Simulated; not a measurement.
# A decomposition energy, worked out: B3P4Ir

Method: DFT PBE, scalar-relativistic, plane waves, PAW. All cells share a 420 eV cutoff and Γ-centred k meshes spaced at most about 0.3 Å⁻¹ (about 0.25 or finer for metals, 2π included). No spin polarisation.

Formation energies are uncorrected and refer to the elements' standard structures at the same level. The references include black phosphorus.

All energies are static (0 K, no zero-point motion). Spin–orbit coupling, which can matter for Ir, is left out. The reference form of P is held partly by dispersion forces, which this level lacks.

A trial structure of B3P4Ir (reached from: Cu3AsS4 type (P-43m); relaxed: space group P-43m (No. 215), a = 4.759 Å) has a formation energy of -0.155 eV/atom. At its composition the lowest mixture among the elements and 6 reference phases computed alike (others may be missing) consists of these:

```
        phase             source  ΔE_f (eV/atom)
   BP (F-43m)  Materials Project          -0.429
   B6P (R-3m)  Materials Project          -0.297
P2Ir (P2_1/c)  Materials Project          -0.748
```

Task: Write the balanced decomposition and find its energy per atom, per formula unit and per mole of formula units.

Result: Balancing B, P and Ir gives 5 B3P4Ir → 9 BP + B6P + 5 P2Ir. The left side holds 40 atoms, and the products take 18/40 (BP), 7/40 (B6P) and 15/40 (P2Ir) of them. The mixture therefore lies at 18/40 × (-0.429) + 7/40 × (-0.297) + 15/40 × (-0.748) = -0.526 eV/atom. The reaction energy is -0.526 − (-0.155) = -0.371 eV/atom. Times 8 atoms that is -2.968 eV per B3P4Ir, and times 96.485 it is -286 kJ per mole of B3P4Ir. Decomposition is downhill, so the trial structure is unstable against this mixture.
